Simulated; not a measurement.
In plane-wave PAW r²SCAN, LaMg$_{3}$ in the cubic phase (Fm-3m; La on 4a, Mg on 4b, Mg on 8c) relaxes to a = 7.502 Å. Its formation energy from the elements is -15 kJ/mol of atoms, with no fitted shifts.

Electronic character: metallic (no gap).

The first step of the workflow began from a Materials Project structure, measured or hypothetical; the Crystallography Open Database files this formula in space group No. 225, but the cells were not matched. Its standing as an ambient phase is unchecked. The cell was relaxed with r²SCAN under the symmetry of its start; its stability against distortions is not shown here. The references are the lowest solids computed at this level, not always the standard phases. Scalar-relativistic: spin–orbit coupling is off unless named, which matters more the heavier the elements.

Potentials: the later of the program's two PAW sets.
